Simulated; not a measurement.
# CmAs in the PbO-type structure

Computed with an electronic-structure code (plane waves, PAW, 420 eV cutoff): PBE+U (U_eff = 4 eV on Cm 5f), scalar-relativistic, collinear spin, 6×6×8 k-mesh, Gaussian smearing of 0.05 eV; PAW files: the program's generated set soft_2.

```
CELL_PARAMETERS angstrom
5.26610 0.00000 0.00000
0.00000 5.26610 0.00000
0.00000 0.00000 3.56370
ATOMIC_POSITIONS crystal
Cm 0.50000 0.00000 0.38420
Cm 0.00000 0.50000 0.61580
As 0.00000 0.00000 0.00000
As 0.50000 0.50000 0.00000
```

This is a trial structure; measured cells of the compound in the Crystallography Open Database are in space group Fm-3m (rock salt).

The geometry is fixed. Moments are started on Cm in several ways. Signs follow the order of those atoms. q is the propagation vector of an order in a doubled cell, in units of this cell's reciprocal vectors; doubled cells take an equivalent mesh or are counted from a ferromagnetic run in the same cell, unless said otherwise. Energies count from the first row, the state in which the cell was relaxed.

The starts:
- ferromagnetic
- no spin polarisation
- antiferromagnetic in the cell, signs +-
- antiparallel, q = (0, 0, 1/2), signs ++--
- antiparallel, q = (0, 1/2, 0), signs ++--
- antiparallel, q = (0, 1/2, 1/2), signs ++--

Which start ends lowest?

Lowest: ferromagnetic.

```json
{"start": "ferromagnetic", "largest typed moment (μB)": "7.57*", "ΔE (meV/atom)": "0.0", "gap on the mesh (eV)": "metal", "P (GPa)": "0.0", "final spin moments (μB)": "Cm 6.88; As -0.15"}
{"start": "no spin polarisation", "largest typed moment (μB)": "0.00", "ΔE (meV/atom)": "3139.9", "gap on the mesh (eV)": "metal", "P (GPa)": "-0.3", "final spin moments (μB)": "none"}
{"start": "antiferromagnetic in the cell, signs +-", "largest typed moment (μB)": "7.00*", "ΔE (meV/atom)": "14.5", "gap on the mesh (eV)": "metal", "P (GPa)": "0.1", "final spin moments (μB)": "Cm 6.86, -6.86"}
{"start": "antiparallel, q = (0, 0, 1/2), signs ++--", "largest typed moment (μB)": "7.00*", "ΔE (meV/atom)": "13.7", "gap on the mesh (eV)": "metal", "P (GPa)": "0.1", "final spin moments (μB)": "Cm 6.88, -6.88"}
{"start": "antiparallel, q = (0, 1/2, 0), signs ++--", "largest typed moment (μB)": "7.00*", "ΔE (meV/atom)": "10.6", "gap on the mesh (eV)": "metal", "P (GPa)": "0.1", "final spin moments (μB)": "Cm 6.88, -6.88; As -0.05, 0.05"}
{"start": "antiparallel, q = (0, 1/2, 1/2), signs ++--", "largest typed moment (μB)": "7.00*", "ΔE (meV/atom)": "20.8", "gap on the mesh (eV)": "metal", "P (GPa)": "0.1", "final spin moments (μB)": "Cm 6.86, -6.86"}
```

A star marks runs that didn't start from the typed moments alone: they went on from the state of an earlier run.

The program noted a lower state or an instability beside: antiferromagnetic in the cell, signs +-; antiparallel, q = (0, 0, 1/2), signs ++--; antiparallel, q = (0, 1/2, 0), signs ++--; antiparallel, q = (0, 1/2, 1/2), signs ++--. The lower rows of the table may be what it saw.

The atoms aren't at rest in: no spin polarisation (forces up to 0.50 eV/Å), so relaxing would lower that row.

The row without spin polarisation prices the pairing of the open shell's electrons, in one of several fillings that the shell can take under U, not a magnetic ordering energy.

Only orders that fit these small cells were tried, so the real crystal's order may be another.

Hund's first rule gives Cm³⁺ with 7 f electrons 7 unpaired spins, a spin moment of 7 μB; the run has 6.88 μB on Cm (atomic spheres) and 7.09 f electrons on orthogonalised orbitals. The moment is close to the ion's, so in this run the shell is localised and nearly fully polarised.

No spin–orbit coupling, a notable omission for heavy elements. Site moments are of spin, integrated over atomic spheres.

The state of the open shells isn't shown to be the lowest.

Timing: 8 of the runs behind this (inputs of 4 to 8 atoms) needed 17 s to 2 min of wall time each (median 65 s), on 2 threads of Arm Neoverse V1. Of these: PBE+U single point (6 runs, 4 to 8 atoms), 17 s to 2 min each; PBE+U fixed-volume relaxation (4 atoms), 70 s. Launch command: `dft run input.yaml --threads 2 --pin off --max-ram 3072MiB --backend cpu --events-out ev --progress --plain --runs-dir out`. This isn't a like-for-like benchmark. The hosts were shared with other jobs. The program was a development build.
